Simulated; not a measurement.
Here is the system:

BeS:
```cif
data_BeS
_chemical_formula_sum 'S1 Be1'
_space_group_name_H-M_alt 'P 1'
_space_group_IT_number 1
_cell_length_a 3.24530
_cell_length_b 3.24530
_cell_length_c 3.24530
_cell_angle_alpha 60.000
_cell_angle_beta 60.000
_cell_angle_gamma 60.000
loop_
_space_group_symop_operation_xyz
  'x, y, z'
loop_
_atom_site_label
_atom_site_type_symbol
_atom_site_fract_x
_atom_site_fract_y
_atom_site_fract_z
_atom_site_occupancy
S1 S 0.00000 0.00000 0.00000 1
Be1 Be 0.50000 0.50000 0.50000 1
```

This is the PBEsol-relaxed structure.

Question: All from PBEsol (plane waves, PAW), unless another level is named. Predict the HSE06 gap on the PBEsol cell.

Answer: 1.75 eV.

Question: And the band gap?

Answer: 0.94 eV (indirect).

Question: What about the electron effective mass?

Answer: 0.29, 0.29, 1.0 mₑ (principal values).

Question: Next, the smallest direct gap on the standard path?

Answer: 4.28 eV.

Question: Next, the formation energy from the elements (no fitted shifts)?

Answer: -59 kJ/mol of atoms.

Question: Give the weight of the conduction-edge state by species (Voronoi cells).

Answer: Be 70 %, S 30 %.

Space group Fm-3m (rock salt). The start of the workflow was typed in or built on a structure type; neither database checked (COD, Materials Project) lists it. COD files the formula under space group No. 216, so this cell is another polymorph or a model. Whether it is the stable phase at ambient conditions was not checked. Symmetry was held in the PBEsol relaxation. At this level the phase is dynamically unstable (imaginary phonons). The references are the lowest solids computed at this level, not always the standard phases.

Potentials: the earlier of the program's two PAW sets. The files were generated under PBE; for other functionals the program regenerates the frozen cores, and for LDA and PBEsol the local potential too.
